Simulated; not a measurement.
InAg$_{2}$:
```yaml
crystal:
  lattice:
    - [0.00000, 3.91920, 3.91920]
    - [3.91920, 0.00000, 3.91920]
    - [3.91920, 3.91920, 0.00000]
  atoms:
    - { symbol: Ag, position: [0.62500, 0.62500, 0.62500] }
    - { symbol: Ag, position: [0.12500, 0.62500, 0.62500] }
    - { symbol: Ag, position: [0.62500, 0.12500, 0.62500] }
    - { symbol: Ag, position: [0.62500, 0.62500, 0.12500] }
    - { symbol: In, position: [0.25000, 0.25000, 0.25000] }
    - { symbol: In, position: [0.00000, 0.00000, 0.00000] }
```

Relaxed with r²SCAN. Special points in fractions of this cell's reciprocal vectors: Γ (0.000, 0.000, 0.000); X (0.500, 0.000, 0.500); U (0.625, 0.250, 0.625); K (0.375, 0.375, 0.750); L (0.500, 0.500, 0.500); W (0.500, 0.250, 0.750).

**Question.** List the band energies nearest the Fermi level at these points for DFT-r²SCAN with spin–orbit coupling with PAW potentials.

**Answer.** In eV from the Fermi level; about four levels below and three above (degenerate sets whole), none deeper than 8.9 eV; points with the same levels are listed once.

```tsv
k	below	above
Γ	-0.20 -0.20 -0.20 -0.20	0.69 0.69 1.41 1.41
X	-1.48 -1.48 -1.48 -1.48	4.86 4.86 4.86 4.86
U	-1.92 -1.92 -1.29 -1.29	1.06 1.06 2.97 2.97
L	-0.66 -0.66 -0.48 -0.48	1.45 1.45 1.62 1.62
W	-3.42 -3.42 -3.36 -3.36	1.15 1.15 1.16 1.16
```

Space group Fd-3m (cubic Laves (MgCu2 type)). A made-up cell: these elements were put on the sites of a structure type; neither database checked (COD, Materials Project) lists it. Its standing as an ambient phase is unchecked. The cell was relaxed with r²SCAN under the symmetry of its start; whether a distortion lowers the energy is not shown. No spin polarisation was allowed.

Potentials: the earlier of the program's two PAW sets.
